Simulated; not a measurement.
CeCoSi:
```
CELL_PARAMETERS angstrom
      4.03679     0.00000     0.00000
      0.00000     4.03679     0.00000
      0.00000     0.00000     6.83299
ATOMIC_POSITIONS crystal
  Ce 0.00000 0.50000 0.31742
  Ce 0.50000 0.00000 0.68258
  Co 0.00000 0.00000 0.00000
  Co 0.50000 0.50000 0.00000
  Si 0.00000 0.50000 0.83116
  Si 0.50000 0.00000 0.16884
```
The run started spin-polarised and ended ferrimagnetic, with the Ce moments (↑) antiparallel to the Co moments (↓).

Relaxed with r²SCAN. Special points in fractions of this cell's reciprocal vectors: Γ (0.000, 0.000, 0.000); X (0.000, 0.500, 0.000); M (0.500, 0.500, 0.000); Z (0.000, 0.000, 0.500); R (0.000, 0.500, 0.500); A (0.500, 0.500, 0.500).

Q: List the band energies nearest the Fermi level at these points for plane-wave PAW r²SCAN.

A: In eV from the Fermi level; about four levels below and three above (degenerate sets whole), none deeper than 8.9 eV; points with the same levels are listed once.

```
k                      below                above
---  -----------------------  -------------------
Γ ↑  -0.64 -0.54 -0.45 -0.14       0.24 0.24 0.50
X ↑  -0.77 -0.77 -0.12 -0.12  0.49 0.49 0.57 0.57
M ↑  -0.95 -0.95 -0.84 -0.84  0.08 0.08 0.10 0.10
Z ↑  -0.75 -0.75 -0.57 -0.33  0.17 0.29 0.39 0.39
R ↑  -0.34 -0.34 -0.22 -0.22  0.53 0.53 0.54 0.54
A ↑  -1.25 -1.25 -0.95 -0.95  0.10 0.10 0.36 0.36
Γ ↓  -1.34 -1.20 -1.20 -0.85       0.11 0.15 0.25
X ↓  -1.64 -1.64 -0.84 -0.84  0.26 0.26 1.17 1.17
M ↓  -0.82 -0.82 -0.74 -0.74  1.08 1.08 1.27 1.27
Z ↓  -1.29 -1.14 -1.14 -0.81  0.87 0.98 1.02 1.02
R ↓  -0.34 -0.34 -0.03 -0.03  1.02 1.02 1.20 1.20
A ↓  -0.97 -0.97 -0.73 -0.73  1.18 1.18 1.19 1.19
```

Space group P4/nmm. The workflow started from a Materials Project entry (that database holds measured and hypothetical structures alike); the Crystallography Open Database copy checked does not list it. Its standing as an ambient phase is unchecked. Symmetry was held in the r²SCAN relaxation; whether a distortion lowers the energy is not shown. Magnetic state: ferrimagnetic, chosen from 2 collinear starts compared on coarse meshes (ties went to the first, and starts can fall back to one state), not a proven ground state. Caveat: open 4f shells can settle in a state that is not the lowest. Other orbital occupations within this spin state were not tried. No Hubbard U is applied. The spin order keeps all 16 operations of the named group. Scalar-relativistic: spin–orbit coupling is off unless named, which matters more the heavier the elements.

Potentials: the later of the program's two PAW sets.
